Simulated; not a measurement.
GaAs:
Space group P6₃mc (No. 186); a = b = 3.989 Å, c = 6.573 Å, α = β = 90.00°, γ = 120.00°

| atom | site | symmetry | x | y | z |
|---|---|---|---|---|---|
| Ga | 2b | 3m. | 0.3333 | 0.6667 | 0.0000 |
| As | 2b | 3m. | 0.3333 | 0.6667 | 0.3740 |

Relaxed with PBEsol.

Decompose the optical modes at the zone centre into irreducible representations, and say which are infrared and Raman allowed.

Point group 6mm: Γ_opt = A1 + 2B1 + E1 + 2E2. Infrared: A1, E1. Raman: A1, E1, E2.

Assign frequencies (DFPT, PBEsol in a plane-wave PAW code; without the LO–TO term).

E2 54, B1 202, B1 232, E2 252, A1 261, E1 263 cm⁻¹.

Subscripts of B labels follow the axes of the standard setting.

Space group P6_3mc (wurtzite). The first step of the workflow began from a Materials Project structure, measured or hypothetical; the Crystallography Open Database copy checked does not list it. It is not the phase usual at ambient conditions (space group No. 216). The cell was relaxed with PBEsol under the symmetry of its start; its stability against distortions is not shown here.

Potentials: the earlier of the program's two PAW sets. The files were generated under PBE; for other functionals the program regenerates the frozen cores, and for LDA and PBEsol the local potential too.
